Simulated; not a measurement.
Problem. Bulk modulus by a P(V) fit from LDA minus that from PBEsol (% of the latter), each on its own relaxed cell (plane waves, PAW; no spin–orbit coupling, no Hubbard U), over 15 phases of the class «elements»: what sign and size do you expect?

Solution. Mean 7 %, median 7 %, mean absolute 7 %; eight in ten lie between 4 and 11 %, and 100 % are above zero.

Some cases that may be named, with their rank among the 15 from the lowest: Al, fcc (Cu type) 1 % (rank 1); W, bcc (W type) 3 % (rank 2); Ti, P6/mmm (Ti on 1a, Ti on 2d) 7 % (rank 8); Ge, diamond 7 % (rank 9); Au, fcc (Cu type) 11 % (rank 14); Cu, fcc (Cu type) 12 % (rank 15).

The phases are those computed here (of each formula those with measured values and the lowest at some level), not a balanced benchmark, and neither functional is the truth. Pairs that end in unlike spin orders or unlike minima (c/a over 6 % apart, 30 % for weakly bound crystals), magnets with 4f shells, solids of gases and phases set aside for tests are left out.

Not the usual ambient phase: Ti, P6/mmm (Ti on 1a, Ti on 2d). All cells were relaxed under the symmetry of their starts (and spin orders); stability against distortions was not tested throughout. Named crystals with no word on spin ran without spin polarisation. Scalar-relativistic: spin–orbit coupling is off unless named, which matters more the heavier the elements.

Potentials: the earlier of the program's two PAW sets. The files were generated under PBE; for other functionals the program regenerates the frozen cores, and for LDA and PBEsol the local potential too.

The program is a plane-wave DFT code.
